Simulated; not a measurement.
BeSnN2 in space group R-3m (No. 166; Sn on 3b, Be on 3a, N on 6c), the unnamed program at the PBEsol level (PAW). The conduction-band minimum lies at Γ, with 1 equivalent valley. Second derivatives d²E/dk² of the lowest band at one valley (eV·Å²), along Cartesian directions:

```
direction  d²E/dk²
---------  -------
[100]        45.15
[010]        45.15
[001]        23.07
[110]        45.15
[101]        34.12
[011]        34.12
```

**Question.** Find the principal effective masses, the density-of-states mass and the conductivity mass.

**Answer.** Off-diagonal terms follow from H_xy = H[110] − (H_xx + H_yy)/2, and m*/mₑ = 7.620 eV·Å² over each eigenvalue: 0.17, 0.17, 0.33. One valley's DOS mass (m₁m₂m₃)^(1/3) = 0.21, conductivity mass 3/(Σ 1/mᵢ) = 0.20 mₑ.

**Question.** What effective density of states Nc follows at 300 K for parabolic valleys?

**Answer.** Nc = 2.509e19 × 1 × (0.21)^(3/2) ≈ 2.4e18 cm⁻³.

The start of the workflow was typed in or built on a structure type; neither database checked (COD, Materials Project) lists it. Its standing as an ambient phase is unchecked. The cell was relaxed with PBEsol under the symmetry of its start; of distortions, only those at the zone centre were tested. Scalar-relativistic: spin–orbit coupling is off unless named, which matters more the heavier the elements.

Potentials: the earlier of the program's two PAW sets. The files were generated under PBE; for other functionals the program regenerates the frozen cores, and for LDA and PBEsol the local potential too.

Edges and masses are those of Kohn–Sham bands, whose gap is no quasiparticle gap.
